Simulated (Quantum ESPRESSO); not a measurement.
Cs₂LiYCl₆ (Fm-3m) under strain

```yaml
crystal:
  lattice:
    - [0.00000, 5.31383, 5.31383]
    - [5.31383, 0.00000, 5.31383]
    - [5.31383, 5.31383, 0.00000]
  atoms:
    - { symbol: Cs, position: [0.75000, 0.75000, 0.75000] }
    - { symbol: Cs, position: [0.25000, 0.25000, 0.25000] }
    - { symbol: Li, position: [0.50000, 0.50000, 0.50000] }
    - { symbol: Y, position: [0.00000, 0.00000, 0.00000] }
    - { symbol: Cl, position: [0.75086, 0.24914, 0.24914] }
    - { symbol: Cl, position: [0.24914, 0.75086, 0.75086] }
    - { symbol: Cl, position: [0.24914, 0.75086, 0.24914] }
    - { symbol: Cl, position: [0.75086, 0.24914, 0.75086] }
    - { symbol: Cl, position: [0.24914, 0.24914, 0.75086] }
    - { symbol: Cl, position: [0.75086, 0.75086, 0.24914] }
```
The cell was made here from a computed Materials Project entry: atoms relaxed in the unchanged cell (PBE without dispersion, pw.x of a modified build of Quantum ESPRESSO, symmetry kept). The parent is Cs2LiYCl6 in Fm-3m; whether this form has been observed was not checked. Stability against distortions was not tested. The run has no spin polarisation.

The last row's change in full: strained by +2 % along the cube axis and by -1 % across it, atoms relaxed (PBE, pw.x of Quantum ESPRESSO); the other rows go along the same path.

Method: field gradients by a PBE PAW density (pw.x of Quantum ESPRESSO, JTH datasets) with the all-electron reconstruction of Petrilli and co-workers, 25 Ha, k-mesh 4×4×4 through Γ. Values are those of the named site's first atom. Cores are frozen. Against all-electron runs on small test molecules, this scheme's |Vzz| missed by +6 % on Li, −3 to −9 % on Cl. Cs, Y had no test against all-electron runs. Spin–orbit coupling is left out, a limit on Cs.

Unchanged cell: Vzz Cs (a.u.) = 0.000, Vzz Li (a.u.) = 0.000, Vzz Y (a.u.) = 0.000, Vzz Cl1 (a.u.) = 0.511, Vzz Cl2 (a.u.) = 0.511.

Problem. How do these values move along the path (axial strain (%): -2, +2)?

Solution. 
```csv
axial strain (%),Vzz Cs (a.u.),Vzz Li (a.u.),Vzz Y (a.u.),Vzz Cl1 (a.u.),Vzz Cl2 (a.u.)
-2,-0.004,-0.006,0.008,0.495,0.531
0,0.000,0.000,0.000,0.511,0.511
+2,0.012,0.005,0.000,0.519,0.485
```

As single numbers, gradients under 0.02 a.u. lie near what cutoff and mesh leave (some 0.003 a.u. in our sweeps); these rows share cutoff and mesh counts, so their differences are steadier.
